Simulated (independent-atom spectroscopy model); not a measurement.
Model calculation of the refractive index n = 1 − δ + i β from Henke atomic scattering factors, independent atoms; the tables cover 30 eV to 30 keV.

The intended calculation: Ce₂ThS₅, density 5.846 g/cm³, photon energy 4510.8 eV.

**Question.** The run returned δ = 4.656e-02 and β = 8.350e-03. What was wrong with the input?

**Answer.** The density was typed in kg/m³, 1000 times too large, and δ and β scale with it. The sound input gives δ = 4.656e-05 and β = 8.350e-06. The typed input was:

```yaml
formula: Ce2ThS5
density: 5846   # g/cm3
photon_energy: 4510.8   # eV
```
